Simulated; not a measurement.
Zr:
```
CELL_PARAMETERS angstrom
      4.97146     0.00000     0.00000
     -2.48573     4.30541     0.00000
      0.00000     0.00000     3.10831
ATOMIC_POSITIONS crystal
  Zr 0.00000 0.00000 0.50000
  Zr 0.33333 0.66667 0.00000
  Zr 0.66667 0.33333 0.00000
```

Relaxed with PBE+D3(BJ).

Which orbitals make up the states near the Fermi level in PBE+D3(BJ) (plane waves, PAW)?

Within 0.5 eV of the Fermi level: Zr 4d 89 %, Zr 5s 6 %. Projections are on Löwdin-orthogonalised atomic valence shells; empty p or d shells of many metals are not among them.

Tabulate the density of states.

States/eV per cell of 3 atoms, in 0.25 eV bins, energy from the Fermi level.

```tsv
E (eV)	total	Zr 4d	Zr 5s	Zr 4p
-5.70	0.00	0.00	0.00	0.00
-5.45	0.07	0.00	0.06	0.00
-5.20	0.16	0.00	0.14	0.00
-4.95	0.22	0.00	0.19	0.00
-4.70	0.28	0.01	0.24	0.01
-4.45	0.34	0.01	0.29	0.01
-4.20	0.41	0.02	0.34	0.01
-3.95	0.49	0.04	0.40	0.02
-3.70	0.63	0.09	0.48	0.02
-3.45	0.91	0.24	0.61	0.03
-3.20	0.88	0.29	0.53	0.03
-2.95	2.77	1.68	0.97	0.05
-2.70	3.19	2.22	0.87	0.05
-2.45	3.22	2.55	0.58	0.04
-2.20	3.84	3.06	0.67	0.06
-1.95	3.46	2.98	0.38	0.06
-1.70	4.24	3.74	0.37	0.08
-1.45	4.28	3.91	0.24	0.07
-1.20	3.31	3.05	0.14	0.05
-0.95	3.85	3.54	0.14	0.06
-0.70	4.77	4.29	0.21	0.08
-0.45	4.03	3.58	0.20	0.07
-0.20	1.82	1.62	0.11	0.02
0.05	3.30	2.94	0.21	0.04
0.30	4.08	3.64	0.28	0.04
0.55	3.51	3.12	0.23	0.03
0.80	3.45	3.04	0.24	0.03
1.05	4.53	3.99	0.24	0.04
1.30	6.67	6.00	0.24	0.06
1.55	5.70	5.09	0.20	0.06
1.80	3.34	3.04	0.14	0.02
2.05	3.01	2.77	0.12	0.01
```

Space group P6/mmm. This is a known high-pressure phase of the composition, computed here at zero pressure and temperature. The PBE+D3(BJ) relaxation kept the symmetry of its start; whether a distortion lowers the energy is not shown. No spin polarisation was allowed. The pairwise dispersion correction was not fitted to metals. Spin–orbit coupling is left out wherever it is not named.

Potentials: the later of the program's two PAW sets.
